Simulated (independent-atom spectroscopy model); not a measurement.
**Core-loss edges of Be₂BH₃O₅**

Material: Be₂BH₃O₅, density 2.075 g/cm³ (from a DFT-relaxed cell). Simulated for a thin specimen: atoms × partial cross section (first Born approximation, Dirac-Hartree-Slater continuum), single scattering, no white lines or giant resonances. Listed are K, p, d and f edges from 35 to 3200 eV; where a pair is split by more than 0.35 of the window only the lower edge is given, and overlap of windows is ignored.

Conditions: 100 keV beam, collection semi-angle 50 mrad, window 100 eV.

| edge (eV) | assignment | relative intensity | cross section (b) |
| --- | --- | --- | --- |
| 112 | Be K | 100.0 | 45100 |
| 188 | B K | 21.8 | 19700 |
| 532 | O K | 16.0 | 2880 |

**Question.** How do the shares of the listed intensity compare with the atomic fractions?

**Answer.** Be: 72.6 % of the intensity, 18.2 % of the atoms; B: 15.8 % of the intensity, 9.1 % of the atoms; O: 11.6 % of the intensity, 45.5 % of the atoms. Partial cross sections fall steeply with edge energy. No peak is listed for H (not excited, outside the range or under the cut).
